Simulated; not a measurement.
CuInP2Te6:
```yaml
crystal:
  lattice:
    - [7.00465, 0.00000, 0.00000]
    - [-3.50232, 6.06620, 0.00000]
    - [0.00000, 0.00000, 34.00000]
  atoms:
    - { symbol: P, position: [0.00000, 0.00000, 0.53155] }
    - { symbol: Te, position: [0.96741, 0.32042, 0.55495] }
    - { symbol: Te, position: [0.35301, 0.03259, 0.55495] }
    - { symbol: Te, position: [0.67958, 0.64699, 0.55495] }
    - { symbol: Cu, position: [0.33333, 0.66667, 0.54285] }
    - { symbol: In, position: [0.66667, 0.33333, 0.48980] }
    - { symbol: P, position: [0.00000, 0.00000, 0.46400] }
    - { symbol: Te, position: [0.04302, 0.68419, 0.44505] }
    - { symbol: Te, position: [0.64117, 0.95698, 0.44505] }
    - { symbol: Te, position: [0.31581, 0.35883, 0.44505] }
```
Free-standing layer in the xy plane with vacuum along z and no interaction between images.

Relaxed with PBE. Special points in fractions of this cell's reciprocal vectors: Γ (0.000, 0.000, 0.000); M (0.500, 0.000, 0.000); K (0.333, 0.333, 0.000).

Q: List the band energies nearest the valence-band maximum at these points for plane-wave PAW PBE with spin–orbit coupling.

A: In eV from the valence-band maximum; about four levels below and three above (degenerate sets whole), none deeper than 8.9 eV; points with the same levels are listed once.

```csv
k,below,above
Γ,-0.40 -0.40 0.00 0.00,0.20 0.20 0.58 0.58
M,-0.79 -0.79 -0.48 -0.48,0.66 0.66 1.05 1.05
K,-0.83 -0.79 -0.55 -0.44,0.45 0.55 0.76
```

Space group P3 (polar CuInP2S6-type). The layer was typed in or built on a layer type; whether it exists free-standing was not checked. The PBE relaxation kept the symmetry of its start; whether a distortion lowers the energy is not shown. The run is not spin-polarised.

Potentials: the later of the program's two PAW sets.
